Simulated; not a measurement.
Consider the following.

PbS:
```xyz
4
Lattice="4.2252 0.0000 0.0000 0.0000 5.9714 0.0000 0.0000 0.0000 4.2253" Properties=species:S:1:pos:R:3 pbc="T T T"
Pb     2.1126     2.9857     1.0560
Pb     0.0000     0.0000     3.1692
S      0.0000     2.9857     3.1693
S      2.1126     0.0000     1.0559
```

This is the r²SCAN-relaxed structure.

Task: All from DFT-r²SCAN with PAW potentials, unless another level is named. Give the Bader charges.

Result: Pb +1.06, S -1.06 e.

Space group Fm-3m (rock salt). The r²SCAN relaxation kept the symmetry of its start; of distortions, only those at the zone centre were tested. Scalar-relativistic: spin–orbit coupling is off unless named, which matters more the heavier the elements.

Potentials: the later of the program's two PAW sets.
